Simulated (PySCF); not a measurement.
**CH4Al+ (SMILES [CH3][AlH+]): values from several kinds of calculation**

**Molecular properties.** Highest occupied level: -17.85 eV (HF/def2-TZVPD, PySCF) [1]. Highest occupied level: -13.70 eV (PBE/def2-TZVPD, PySCF) [1]. Highest occupied level: -13.95 eV (r2SCAN/def2-TZVPD, PySCF) [1]. Mean static polarisability: 30.9 bohr³ (HF/def2-TZVPD, PySCF) [1]. Mean static polarisability: 34.1 bohr³ (PBE/def2-TZVPD, PySCF) [1]. Mean static polarisability: 33.3 bohr³ (r2SCAN/def2-TZVPD, PySCF) [1]. Orbital gap: 13.43 eV (HF/def2-TZVPD, PySCF) [1]. Orbital gap: 5.59 eV (PBE/def2-TZVPD, PySCF) [1]. Orbital gap: 6.24 eV (r2SCAN/def2-TZVPD, PySCF) [1].

[1] gas phase, geometry PBE0-D3(BJ)/def2-TZVP.

Each value carries the errors of the level beside it; levels differ from row to row.
